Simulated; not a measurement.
# From formation energies to a reaction energy: TaAl5

The calculation used DFT PBE, scalar-relativistic, plane waves, PAW. Settings: cutoff 420 eV, Γ-centred meshes spaced at most about 0.3 Å⁻¹, and about 0.25 Å⁻¹ or finer for metals (2π included), Gaussian smearing. No spin polarisation.

Energies over the elements count from the elements' standard structures at the same level, with no fitted energy shifts.

These are static total energies at zero pressure. Spin–orbit coupling, which can matter for Ta, is left out.

A trial structure of TaAl5 (reached from: NdPt5 type (P6/mmm); relaxed: space group P6/mmm (No. 191), a = 5.116 Å, c = 4.453 Å) has a formation energy of 0.278 eV/atom. At its composition the lowest mixture among the elements and 2 reference phases computed alike (others may be missing) consists of these:

| phase | source | ΔE_f (eV/atom) |
| --- | --- | --- |
| Al (solid) | element | 0.000 |
| TaAl3 (I4/mmm) | COD | -0.314 |

Problem. Write the balanced decomposition and find its energy per atom, per formula unit and per mole of formula units.

Solution. Balancing Ta and Al gives TaAl5 → 2 Al + TaAl3. The left side holds 6 atoms, and the products take 2/6 (Al) and 4/6 (TaAl3) of them. The mixture therefore lies at 2/6 × (0.000) + 4/6 × (-0.314) = -0.209 eV/atom. The reaction energy is -0.209 − (0.278) = -0.487 eV/atom. Times 6 atoms that is -2.922 eV per TaAl5, and times 96.485 it is -282 kJ per mole of TaAl5. Decomposition is downhill, so the trial structure is unstable against this mixture.
